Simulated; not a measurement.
WS2:
```yaml
crystal:
  lattice:
    - [3.15394, 0.00000, 0.00000]
    - [-1.57697, 2.73140, 0.00000]
    - [0.00000, 0.00000, 6.70173]
  atoms:
    - { symbol: W, position: [0.00000, 0.00000, 0.00000] }
    - { symbol: S, position: [0.33333, 0.66667, 0.76482] }
    - { symbol: S, position: [0.33333, 0.66667, 0.23518] }
```

Relaxed with PBE+D3(BJ). Special points in fractions of this cell's reciprocal vectors: Γ (0.000, 0.000, 0.000); M (0.500, 0.000, 0.000); K (0.333, 0.333, 0.000); A (0.000, 0.000, 0.500); L (0.500, 0.000, 0.500); H (0.333, 0.333, 0.500).

Q: List the band energies nearest the valence-band maximum at these points for PBE+D3(BJ) in a plane-wave PAW code.

A: In eV from the valence-band maximum; about four levels below and three above (degenerate sets whole), none deeper than 8.9 eV; points with the same levels are listed once.

```
k                         below                above
-  ----------------------------  -------------------
Γ       -1.93 -1.93 -1.83 -0.94  2.60 2.60 2.65 2.65
M       -3.77 -2.19 -1.62 -1.53       2.59 2.85 4.00
K       -4.56 -3.60 -2.46 -0.43       1.56 3.21 3.41
A  -3.19 -3.19 -1.95 -1.95 0.00  2.54 2.54 2.75 2.75
L       -3.80 -3.01 -1.55 -1.14       2.61 3.11 3.35
H       -4.04 -3.78 -3.22 -0.34       1.56 2.58 4.02
```

Space group P-6m2. The first step of the workflow began from a Materials Project structure, measured or hypothetical; the Crystallography Open Database copy checked does not list it. It is not the phase usual at ambient conditions (space group No. 194). The cell keeps a stress of up to 0.3 GPa. The PBE+D3(BJ) relaxation kept the symmetry of its start. At this level the phase is mechanically unstable. No spin polarisation was allowed. Spin–orbit coupling is left out wherever it is not named.

Potentials: the later of the program's two PAW sets.
